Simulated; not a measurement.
Input, command and steps of a relaxation.

```yaml
crystal:
  lattice:
    - [4.3748529646, 0.0, 0.0]
    - [0.0, 4.3748529646, 0.0]
    - [0.0, 0.0, 7.5406604384]
  atoms:
    - { symbol: Ba, position: [0.5, 0.5, 0.5] }
    - { symbol: In, position: [0.5, 0.0, 0.0] }
    - { symbol: In, position: [0.0, 0.5, 0.0] }
    - { symbol: In, position: [0.0, 0.0, 0.277] }
    - { symbol: In, position: [0.0, 0.0, 0.723] }
    - { symbol: Ir, position: [0.0, 0.0, 0.0] }
basis:
  ecutwfc: 420
kpoints:
  mp_grid: { grid: [4, 4, 2] }
hamiltonian:
  xc: pbe
scf:
  occupations: { method: gaussian, width: 0.1 }
  lower_state_search: "off"
output:
  forces: true
  stress: true
  eigenvalues: true
relax:
  adjacent_minimum: "off"
  f_tol: 0.04
  max_steps: 70
  cell: { stress_tol: 0.4 }
```

```bash
dft run input.yaml --threads 1 --pin off --max-ram 2560MiB --backend cpu --events-out ev --progress --plain --runs-dir out
```

All numbers below come from DFT PBE, scalar-relativistic, plane waves, PAW.

Of 12 frames 10 are shown, positions in Å and forces in eV/Å; the SCF threshold varies from step to step. Steps run on the plane waves of an earlier cell, with a Pulay correction in the pressure. The basis is chosen afresh for the last frame, the zero of the energies, and at times for earlier ones too; energy and pressure step there, also at an unchanged geometry. Here that happened at step 9 (-23 meV/atom, 1.2 GPa); the frames before carry an error of that size.

```xyz
6
Lattice="4.3749 0.0000 0.0000 0.0000 4.3749 0.0000 0.0000 0.0000 7.5407" Properties=species:S:1:pos:R:3:forces:R:3 pbc="T T T" step=1 free_energy_over_end_meV_per_atom=2237.06 pressure_GPa=66.36
Ba    2.1874    2.1874    3.7703    0.0000    0.0000    0.0000
In    2.1874    0.0000    0.0000    0.0000    0.0000    0.0000
In    0.0000    2.1874    0.0000    0.0000    0.0000    0.0000
In    0.0000    0.0000    2.0888    0.0000    0.0000   16.0640
In    0.0000    0.0000    5.4519    0.0000    0.0000  -16.0640
Ir    0.0000    0.0000    0.0000    0.0000    0.0000    0.0000
6
Lattice="4.5093 0.0000 0.0000 0.0000 4.5093 0.0000 0.0000 0.0000 7.7863" Properties=species:S:1:pos:R:3:forces:R:3 pbc="T T T" step=2 free_energy_over_end_meV_per_atom=910.49 pressure_GPa=34.43
Ba    2.2547    2.2547    3.8931    0.0000    0.0000    0.0000
In    2.2547    0.0000    0.0000    0.0000    0.0000    0.0000
In    0.0000    2.2547    0.0000    0.0000    0.0000    0.0000
In    0.0000    0.0000    2.3582    0.0000    0.0000    4.5015
In    0.0000    0.0000    5.4281    0.0000    0.0000   -4.5015
Ir    0.0000    0.0000    0.0000    0.0000    0.0000    0.0000
6
Lattice="4.7224 0.0000 0.0000 0.0000 4.7224 0.0000 0.0000 0.0000 8.0232" Properties=species:S:1:pos:R:3:forces:R:3 pbc="T T T" step=3 free_energy_over_end_meV_per_atom=326.47 pressure_GPa=16.11
Ba    2.3612    2.3612    4.0116    0.0000    0.0000    0.0000
In    2.3612    0.0000    0.0000    0.0000    0.0000    0.0000
In    0.0000    2.3612    0.0000    0.0000    0.0000    0.0000
In    0.0000    0.0000    2.4739    0.0000    0.0000    2.2443
In    0.0000    0.0000    5.5493    0.0000    0.0000   -2.2443
Ir    0.0000    0.0000    0.0000    0.0000    0.0000    0.0000
6
Lattice="5.0764 0.0000 0.0000 0.0000 5.0764 0.0000 0.0000 0.0000 8.5677" Properties=species:S:1:pos:R:3:forces:R:3 pbc="T T T" step=5 free_energy_over_end_meV_per_atom=38.97 pressure_GPa=-0.79
Ba    2.5382    2.5382    4.2839    0.0000    0.0000    0.0000
In    2.5382    0.0000    0.0000    0.0000    0.0000    0.0000
In    0.0000    2.5382    0.0000    0.0000    0.0000    0.0000
In    0.0000    0.0000    2.6567    0.0000    0.0000    0.4312
In    0.0000    0.0000    5.9110    0.0000    0.0000   -0.4312
Ir    0.0000    0.0000    0.0000    0.0000    0.0000    0.0000
6
Lattice="5.0641 0.0000 0.0000 0.0000 5.0641 0.0000 0.0000 0.0000 8.3792" Properties=species:S:1:pos:R:3:forces:R:3 pbc="T T T" step=6 free_energy_over_end_meV_per_atom=28.14 pressure_GPa=0.13
Ba    2.5320    2.5320    4.1896    0.0000    0.0000    0.0000
In    2.5320    0.0000    0.0000    0.0000    0.0000    0.0000
In    0.0000    2.5320    0.0000    0.0000    0.0000    0.0000
In    0.0000    0.0000    2.6579    0.0000    0.0000    0.2441
In    0.0000    0.0000    5.7213    0.0000    0.0000   -0.2441
Ir    0.0000    0.0000    0.0000    0.0000    0.0000    0.0000
6
Lattice="5.0640 0.0000 0.0000 0.0000 5.0640 0.0000 0.0000 0.0000 8.3614" Properties=species:S:1:pos:R:3:forces:R:3 pbc="T T T" step=7 free_energy_over_end_meV_per_atom=27.41 pressure_GPa=0.01
Ba    2.5320    2.5320    4.1807    0.0000    0.0000    0.0000
In    2.5320    0.0000    0.0000    0.0000    0.0000    0.0000
In    0.0000    2.5320    0.0000    0.0000    0.0000    0.0000
In    0.0000    0.0000    2.6938    0.0000    0.0000   -0.1535
In    0.0000    0.0000    5.6677    0.0000    0.0000    0.1535
Ir    0.0000    0.0000    0.0000    0.0000    0.0000    0.0000
6
Lattice="5.0711 0.0000 0.0000 0.0000 5.0711 0.0000 0.0000 0.0000 8.3430" Properties=species:S:1:pos:R:3:forces:R:3 pbc="T T T" step=8 free_energy_over_end_meV_per_atom=27.04 pressure_GPa=0.00
Ba    2.5356    2.5356    4.1715    0.0000    0.0000    0.0000
In    2.5356    0.0000    0.0000    0.0000    0.0000    0.0000
In    0.0000    2.5356    0.0000    0.0000    0.0000    0.0000
In    0.0000    0.0000    2.6738    0.0000    0.0000    0.0187
In    0.0000    0.0000    5.6692    0.0000    0.0000   -0.0187
Ir    0.0000    0.0000    0.0000    0.0000    0.0000    0.0000
6
Lattice="5.1036 0.0000 0.0000 0.0000 5.1036 0.0000 0.0000 0.0000 8.4129" Properties=species:S:1:pos:R:3:forces:R:3 pbc="T T T" step=10 free_energy_over_end_meV_per_atom=0.48 pressure_GPa=0.36
Ba    2.5518    2.5518    4.2065    0.0000    0.0000    0.0000
In    2.5518    0.0000    0.0000    0.0000    0.0000    0.0000
In    0.0000    2.5518    0.0000    0.0000    0.0000    0.0000
In    0.0000    0.0000    2.6873    0.0000    0.0000    0.0103
In    0.0000    0.0000    5.7256    0.0000    0.0000   -0.0103
Ir    0.0000    0.0000    0.0000    0.0000    0.0000    0.0000
6
Lattice="5.1256 0.0000 0.0000 0.0000 5.1256 0.0000 0.0000 0.0000 8.4119" Properties=species:S:1:pos:R:3:forces:R:3 pbc="T T T" step=11 free_energy_over_end_meV_per_atom=0.20 pressure_GPa=-0.03
Ba    2.5628    2.5628    4.2059    0.0000    0.0000    0.0000
In    2.5628    0.0000    0.0000    0.0000    0.0000    0.0000
In    0.0000    2.5628    0.0000    0.0000    0.0000    0.0000
In    0.0000    0.0000    2.6881    0.0000    0.0000    0.0035
In    0.0000    0.0000    5.7238    0.0000    0.0000   -0.0035
Ir    0.0000    0.0000    0.0000    0.0000    0.0000    0.0000
6
Lattice="5.1256 0.0000 0.0000 0.0000 5.1256 0.0000 0.0000 0.0000 8.4119" Properties=species:S:1:pos:R:3:forces:R:3 pbc="T T T" step=12 free_energy_over_end_meV_per_atom=0.00 pressure_GPa=-0.03
Ba    2.5628    2.5628    4.2059    0.0000    0.0000    0.0000
In    2.5628    0.0000    0.0000    0.0000    0.0000    0.0000
In    0.0000    2.5628    0.0000    0.0000    0.0000    0.0000
In    0.0000    0.0000    2.6881    0.0000    0.0000    0.0033
In    0.0000    0.0000    5.7238    0.0000    0.0000   -0.0033
Ir    0.0000    0.0000    0.0000    0.0000    0.0000    0.0000
```

The start puts this composition into another compound's structure type, which needn't suit it. The cell swells from 24.1 to 36.8 Å³ an atom, so the end can be far from any stable crystal. At the end the space group is P4/mmm (tolerance 0.05 Å).

The run took 99 s on 1 thread of Arm Neoverse V1, with other jobs on the host, peak memory 0.51 GiB.

The k mesh is coarse. Spin–orbit coupling is left out, which can shift energies with elements as heavy as these.